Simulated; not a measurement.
WS$_{2}$:
```xyz
3
Lattice="1.6071 0.9278 6.8468 -1.6071 0.9278 6.8468 0.0000 -1.8557 6.8468" Properties=species:S:1:pos:R:3 pbc="T T T"
W      0.0000     0.0000     0.0000
S      0.0000     0.0000     5.2726
S      0.0000     0.0000    15.2676
```

Relaxed with PBE. Special points in fractions of this cell's reciprocal vectors: Γ (0.000, 0.000, 0.000); T (0.500, 0.500, 0.500); H2 (0.821, 0.179, 0.500); H0 (0.500, -0.179, 0.179); L (0.500, 0.000, 0.000); S0 (0.339, -0.339, 0.000); S2 (0.661, 0.000, 0.339); F (0.500, 0.000, 0.500).

List the band energies nearest the Fermi level at these points for PBE (plane waves, PAW).

In eV from the Fermi level; about four levels below and three above (degenerate sets whole), none deeper than 8.9 eV; points with the same levels are listed once.

```tsv
k	below	above
Γ	-0.85 -0.85 -0.60 -0.60	3.34 3.34 4.96
T	-0.85 -0.85 -0.62 -0.62 -0.50	3.36 3.36 5.42
H2	-5.81 -4.39 -4.14 -3.90	0.46 0.59 0.97
L	-4.35 -3.22 -2.15 -1.98	1.53 2.26 3.66
S0	-5.93 -5.92 -4.29 -4.21 -3.93	0.48 0.74 0.81
F	-4.34 -3.24 -2.24 -2.03	1.53 2.17 3.81
```

Space group R-3m. The cell is a constructed one: a structure type filled with these elements; neither database checked (COD, Materials Project) lists it. It is not the phase usual at ambient conditions (space group No. 194). The PBE relaxation kept the symmetry of its start; its stability against distortions is not shown here. The run is not spin-polarised. A crystal of weakly bound layers computed without a dispersion correction: the cell and the soft elastic constants depend strongly on that. Spin–orbit coupling is left out wherever it is not named.

Potentials: the later of the program's two PAW sets.
